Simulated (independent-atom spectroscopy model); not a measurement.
Model calculation of the angle-resolved photoelectron peak ratio of a uniform film on a substrate, with effective attenuation lengths from TPP-2M inelastic mean free paths (nominal band gaps) corrected for elastic scattering by the single-scattering albedo, Dirac-Hartree-Slater cross sections, magic-angle geometry in the dipole approximation. Angles are from the surface normal. Film HfN (13.36 g/cm³) on InP (4.81 g/cm³), photon energy 9251.7 eV, peaks Hf 3p3/2 (film) and In 2p3/2 (substrate).

Attenuation lengths: 6.58 nm for the film peak in the film, 5.22 nm for the substrate peak in the film and 8.48 nm in the substrate.

**Question.** The model is R = R∞·[1 − exp(−d/(L_f cos θ))]/exp(−d/(L_s cos θ)), with L_f and L_s the lengths of the film and substrate peaks in the film, and R∞ = 1.190 the ratio of the two bulk signals. How thick is the film?

```
emission angle (°)  film/substrate ratio
                 0                 0.110
                10                 0.112
                20                 0.118
                30                 0.128
                40                 0.147
                45                 0.160
                50                 0.178
                55                 0.202
```

**Answer.** d = 0.57 nm. At normal emission 1 − exp(−d/L_f) = 0.0829 and exp(−d/L_s) = 0.897, which gives R ≈ 0.110.
